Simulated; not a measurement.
**LiP and its competing phases**

Computed with an electronic-structure code, DFT PBE, scalar-relativistic, plane waves, PAW. Settings: cutoff 420 eV, Γ-centred meshes spaced at most about 0.3 Å⁻¹, and about 0.25 Å⁻¹ or finer for metals (2π included), Gaussian smearing. No spin polarisation.

Energies over the elements count from the elements' standard structures at the same level, with no fitted energy shifts. The references include black phosphorus.

These are static total energies at zero pressure. The reference form of P is held partly by dispersion forces, which this level lacks.

The competitors are the elements and 5 reference phases of this chemical system (from databases or known types: Li3P, Li3P7, LiP, LiP5, LiP7), relaxed at the same level; other known phases may be missing.

The candidate was reached from: LiPb type (R-3m), changed on relaxing.

Space group Pm-3m (No. 221). a = 3.033 Å, b = 3.033 Å, c = 3.033 Å, α = 90.00°, β = 90.00°, γ = 90.00°
| atom | site | symmetry | x | y | z |
| --- | --- | --- | --- | --- | --- |
| Li | 1b | m-3m | 0.5000 | 0.5000 | 0.5000 |
| P | 1a | m-3m | 0.0000 | 0.0000 | 0.0000 |

Problem. Where does it stand against these competitors?

Solution. Not the lowest form: another structure of the same formula lies lower. Its formation energy is -0.213 eV/atom. The lowest competing phase at this composition is this:

```json
{"phase": "LiP", "space group": "P2_1/c (No. 14)", "source": "Materials Project", "share of atoms": "1.0000", "ΔE_f (eV/atom)": "-0.551"}
```

The candidate lies 0.34 eV/atom above this phase. The candidate matches no cell in the subsets of the Crystallography Open Database and the Materials Project at hand. The margin is far too high for a likely synthesis. It has the caesium chloride type.
